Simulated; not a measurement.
**K6MgSb2S8 — 123Sb NMR of the central transition**

Cell: a computed structure from the Materials Project (it need not be an observed phase).

```
K Mg Sb S
1.0
     8.07197    0.00000    0.00000
     0.27218    8.29070    0.00000
     2.74360    0.25849    8.03094
K Mg Sb S
6 1 2 8
Direct
  0.63253 0.97005 0.74877
  0.43806 0.47758 0.29413
  0.96283 0.62778 0.24540
  0.18416 0.97607 0.70524
  0.25615 0.43543 0.78732
  0.67076 0.00315 0.15697
  0.83120 0.20595 0.41369
  0.74262 0.51661 0.74833
  0.21802 0.06624 0.19869
  0.52257 0.18081 0.48797
  0.59121 0.65032 0.58127
  0.00264 0.23280 0.10573
  0.86277 0.69654 0.89223
  0.99121 0.94514 0.43689
  0.98980 0.38202 0.55604
  0.29724 0.83228 0.02743
  0.56456 0.32684 0.93890
```

Sites (sets of like atoms) are named by element and the number of their first atom in this list.

Level of theory: DFT, r2SCAN, plane waves and PAW, scalar-relativistic, 500 eV cutoff, Γ-centred 5×4×4 k-points, Fermi–Dirac smearing 0.05 eV.

123Sb has I = 7/2 and Q = -692.0 mb (Pyykkö 2018); at 23.5 T its Larmor frequency is ν₀ = 130.5 MHz (from the bare nuclear moment; shielding lowers the observed one by a per cent or two). Only the quadrupole interaction is simulated: positions count from each site's isotropic chemical shift, and shift anisotropy, dipolar and J coupling are left out.

(1) Give C_Q, η, the quadrupolar product P_Q = |C_Q|(1 + η²/3)^½, the second-order isotropic shift and the breadth of the pattern (static powder) for each Sb site.

## Answers

(1) 

```json
{"site": "Sb8", "first shell": "4 S at 2.37–2.41 Å", "C_Q (MHz)": "-82.7", "η": "0.49", "P_Q (MHz)": "86.0", "δ_QIS (ppm)": "-1107", "breadth (kHz)": "1004"}
{"site": "Sb9", "first shell": "3 S at 2.42–2.49 Å", "C_Q (MHz)": "437", "η": "0.34", "P_Q (MHz)": "445", "δ_QIS (ppm)": "-29663", "breadth (kHz)": "25330"}
```

δ_QIS = −(ν_Q²/30ν₀²)[I(I+1) − 3/4](1 + η²/3) × 10⁶ ppm with ν_Q = 3|C_Q|/[2I(2I−1)]; it falls as 1/B₀² in ppm, and the breadth as 1/B₀ in kHz.

At Sb9 V_zz stands upright on the plane through its three neighbours (within 8°).

With ν_Q/ν₀ up to 0.24, terms beyond second order are no longer negligible.

The largest force is 0.3 eV/Å, so the atoms aren't at the calculated equilibrium and relaxing them would move these values. Without spin–orbit coupling (the program notes it for Sb) the gradients can shift by some per cent, and by up to a factor of two, as the program warns. With these PAW files V_zz is typically within 2 to 3 % of all-electron values, but misses above 10 % occur on Sb.

Run time: the run behind this (17 atoms in its input) took 7.8 min on 2 threads of Intel Xeon at 2.5 GHz (Skylake/Cascade Lake). Command: `dft run input.yaml --threads 2 --pin off --max-ram 5120MiB --backend cpu --events-out ev --progress --plain --runs-dir out`. The host was shared, and the program was a development build.
